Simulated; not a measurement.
Two states of YbMn$_{2}$Si$_{2}$

```
Yb Si Mn
1.0
    -0.01684    3.83320    0.00394
     3.84408   -0.01684    0.01528
     1.89325    1.90293   -5.28271
Yb Si Mn
1 2 2
Direct
  0.97932 0.02261 0.00735
  0.38430 0.35357 0.25266
  0.61890 0.62804 0.73394
  0.75018 0.22490 0.50954
  0.23551 0.76048 0.49962
```

The numbers come from plane-wave PAW DFT: r2SCAN, 500 eV, 5×5×4 (shifted by 0.5, 0.5, 0.5 steps) k points, fermi-dirac occupations (width 0.1 eV). Nothing was relaxed.

State A: Mn4 down, Mn5 up (collinear spin). State B: Mn4 up, Mn5 up (collinear spin).

Question: Compare the two self-consistent states.

Answer: State B is lower by 32.6 meV an atom at zero smearing; in free energy at this smearing B lies -31.9 meV an atom from A.

```csv
state,free energy (meV/atom),largest moment in a small sphere (μB),net moment (μB/cell),gap on mesh (eV),pressure (GPa),largest force (eV/Å)
A,31.9,2.56,0.01,metal,9.4,2.92
B,0.0,2.16,4.39,metal,5.2,2.21
```

Origin: a cell with some sites substituted, so it need not be a known compound. Caveats: the k mesh is coarse if the cell is a metal; atoms or cell far from equilibrium; f shells without a U or exact exchange are poorly placed.

Of two timed runs behind this (inputs of 5 atoms), the shorter took 3.2 min of wall time and the longer 3.8 min, on one thread (processor not recorded). The program was a development build.
